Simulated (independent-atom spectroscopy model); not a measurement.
**Photoelectron survey of In₅AgTe₈**

Material: In₅AgTe₈, density 5.597 g/cm³ (from a DFT-relaxed cell). Simulated without chemical shifts from Dirac-Slater cross sections, dipole angular factors and TPP-2M paths; analyser transmission is flat. The TPP-2M gap parameter is set to 0, which shortens the paths if the solid is an insulator. Listed are full shells bound by more than 14 eV, with kinetic energy above 150 eV and area above 1 % of the strongest (a doublet is listed only if both partners pass the cuts on binding and kinetic energy, and then whole if its stronger partner passes 1 %); Auger lines and the 2s levels of N, O and F are left out, and shallow levels are bands in real solids.

Conditions: photon energy 1253.6 eV, 90° between source and analyser.

```csv
binding energy (eV),assignment,relative intensity
16.9,In 4d5/2,7.5
17.7,In 4d3/2,5.2
40.4,Te 4d5/2,18.6
41.9,Te 4d3/2,12.9
58.3,Ag 4p3/2,1.4
63.7,Ag 4p1/2,0.71
73.5,In 4p,12.4
103.3,Te 4p,24.4
122.9,In 4s,3.8
169.4,Te 4s,7.1
368.3,Ag 3d5/2,9.3
374.0,Ag 3d3/2,6.4
443.9,In 3d5/2,53.7
451.4,In 3d3/2,36.7
573.0,Ag 3p3/2,5.3
573.0,Te 3d5/2,100.0
583.4,Te 3d3/2,67.9
603.8,Ag 3p1/2,2.5
665.3,In 3p3/2,25.7
703.2,In 3p1/2,11.7
719.0,Ag 3s,1.7
820.8,Te 3p3/2,36.4
827.2,In 3s,7.7
870.8,Te 3p1/2,15.5
1006.0,Te 3s,9.4
```

Problem. How do the shares of the listed intensity compare with the atomic fractions?

Solution. Te: 60.3 % of the intensity, 57.1 % of the atoms; In: 34.0 % of the intensity, 35.7 % of the atoms; Ag: 5.6 % of the intensity, 7.1 % of the atoms. Subshell cross sections and mean free paths differ from peak to peak.
